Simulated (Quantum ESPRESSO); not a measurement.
pw.x input (Quantum ESPRESSO 7.5; PBE, PseudoDojo standard norm-conserving files, scalar-relativistic):

```
&CONTROL
  calculation = 'scf'
  pseudo_dir = './pseudo'
  outdir = './out'
  tprnfor = .true.
  tstress = .true.
/
&SYSTEM
  ibrav = 0
  nat = 4
  ntyp = 1
  ecutwfc = 36.0
  ecutrho = 144.0
  occupations = 'smearing'
  smearing = 'fd'
  degauss = 0.002
  nbnd = 12
/
&ELECTRONS
  conv_thr = 4e-10
/
ATOMIC_SPECIES
Si 28.0850 Si.upf
CELL_PARAMETERS angstrom
  3.831319805000   0.000000000000   0.000000000000
 -1.915659903000   3.318020281000   0.000000000000
  0.000000000000   0.000000000000   6.332620000000
ATOMIC_POSITIONS crystal
Si   0.333333333000   0.666666667000   0.063010000000
Si   0.666666667000   0.333333333000   0.936990000000
Si   0.666666667000   0.333333333000   0.563010000000
Si   0.333333333000   0.666666667000   0.436990000000
K_POINTS automatic
9 9 4 0 0 0
```

End of the output:

```
     total energy              =     -33.84667531 Ry
     estimated scf accuracy    <       0.00000050 Ry
     total energy              =     -33.84667632 Ry
     estimated scf accuracy    <       0.00000004 Ry
     total energy              =     -33.84667633 Ry
     estimated scf accuracy    <          3.6E-09 Ry
[...]
     the Fermi energy is     6.6417 ev
!    total energy              =     -33.84667633 Ry
     estimated scf accuracy    <          7.2E-11 Ry
     smearing contrib. (-TS)   =      -0.00000019 Ry
     internal energy E=F+TS    =     -33.84667614 Ry
     The total energy is F=E-TS. E is the sum of the following terms:
     one-electron contribution =       9.75702808 Ry
     hartree contribution      =       2.24209325 Ry
     xc contribution           =     -12.35565270 Ry
     ewald contribution        =     -33.49014477 Ry
     convergence has been achieved in   7 iterations
     Forces acting on atoms (cartesian axes, Ry/au):
     atom    1 type  1   force =     0.00000000    0.00000000   -0.00023008
     atom    2 type  1   force =    -0.00000000   -0.00000000    0.00023008
     atom    3 type  1   force =     0.00000000    0.00000000   -0.00023008
     atom    4 type  1   force =     0.00000000   -0.00000000    0.00023008
     Total force =     0.000460     Total SCF correction =     0.000005
     Computing stress (Cartesian axis) and pressure
          total   stress  (Ry/bohr**3)                   (kbar)     P=       13.42
   0.00009129   0.00000000   0.00000000           13.43        0.00        0.00
   0.00000000   0.00009129   0.00000000            0.00       13.43        0.00
   0.00000000   0.00000000   0.00009115            0.00        0.00       13.41
```
In a gapped system the printed Fermi energy is only some level inside the gap.

Geometry of the Materials Project entry, not relaxed at this level.
